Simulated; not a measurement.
Relaxed MgSe (rock salt):

```
MgSe
1.0
    0.00000     2.75420     2.75420
    2.75420     0.00000     2.75420
    2.75420     2.75420     0.00000
Se Mg
1 1
Direct
  0.00000   0.00000   0.00000
  0.50000   0.50000   0.50000
```

Scan: atom 1 (Se, nearest neighbour Mg at 2.754 Å; its periodic images, 3.9 Å or more away, move with it) is displaced along Cartesian z, direction (0.000, 0.000, 1.000) in Cartesian axes, by s. The other atoms stay.

Level of theory: PBE (plane waves to 420 eV, PAW, scalar-relativistic). k mesh 8×8×8 (Γ-centred), Fermi-Dirac smearing 0.05 eV. F∥ is the force on the atom along that direction. MgSe was relaxed with its symmetry unable to fall.

```csv
s (Å),F∥ (eV/Å)
-0.550,3.531
-0.440,2.085
-0.330,1.159
-0.220,0.589
-0.110,0.241
0.000,0.000
0.110,-0.241
0.220,-0.589
0.330,-1.159
0.440,-2.085
0.550,-3.531
```

**Question.** What is the force constant k = d²E/ds² of this move at s = 0?

**Answer.** 2.03 eV/Å². The forces along the line at the two nearest points give (0.241 − (-0.241)) / (2·0.110) = 2.19 eV/Å²; the next pair corrects for the finite step.

**Question.** With two atoms in the cell this is the zone-centre optical mode. What wavenumber follows (transverse: no LO-TO term)?

**Answer.** 172 cm⁻¹. Reduced mass μ = 18.59 u; ν̃ = 521.5·√(k/μ) with k = 2.03 eV/Å².

(For displaced atoms, the force is minus the slope of the energy, and its curvature is a force constant, which sets phonon frequencies.)
